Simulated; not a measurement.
SrSi:
```yaml
crystal:
  lattice:
    - [2.40893, -5.68673, 0.00000]
    - [2.40893, 5.68673, 0.00000]
    - [0.00000, 0.00000, 4.04911]
  atoms:
    - { symbol: Sr, position: [0.36089, 0.63911, 0.75000] }
    - { symbol: Sr, position: [0.63911, 0.36089, 0.25000] }
    - { symbol: Si, position: [0.06396, 0.93604, 0.75000] }
    - { symbol: Si, position: [0.93604, 0.06396, 0.25000] }
```

Relaxed with PBE. Special points in fractions of this cell's reciprocal vectors: Γ (0.000, 0.000, 0.000); Y (-0.500, 0.500, 0.000); C0 (-0.295, 0.705, 0.000); Σ0 (0.295, 0.295, 0.000); Z (0.000, 0.000, 0.500); A0 (0.295, 0.295, 0.500); E0 (-0.295, 0.705, 0.500); T (-0.500, 0.500, 0.500); S (0.000, 0.500, 0.000); R (0.000, 0.500, 0.500).

List the band energies nearest the Fermi level at these points for PBE (plane waves, PAW).

In eV from the Fermi level; about four levels below and three above (degenerate sets whole), none deeper than 8.9 eV; points with the same levels are listed once.

```
k                     below                above
--  -----------------------  -------------------
Γ   -2.26 -2.21 -1.84 -0.44       1.02 1.04 2.48
Y   -1.92 -1.05 -0.24 -0.17       1.87 1.94 2.02
C0  -3.59 -2.12 -1.18 -1.14       0.73 1.33 1.88
Z   -1.48 -1.48 -0.05 -0.05  2.74 2.74 3.96 3.96
A0  -2.72 -2.72 -1.52 -1.52  0.71 0.71 2.90 2.90
T   -3.03 -3.03 -1.20 -1.20  1.12 1.12 2.14 2.14
S   -3.56 -2.12 -1.87 -0.81       0.86 1.45 1.71
R   -2.55 -2.55 -1.61 -1.61  0.50 0.50 3.54 3.54
```

Space group Cmcm. The first step of the workflow began from a Materials Project structure, measured or hypothetical; the Crystallography Open Database files this formula in space group No. 63, but the cells were not matched. Its standing as an ambient phase is unchecked. The cell was relaxed with PBE under the symmetry of its start; of distortions, only those at the zone centre were tested. Spin–orbit coupling is left out wherever it is not named.

Potentials: the later of the program's two PAW sets.
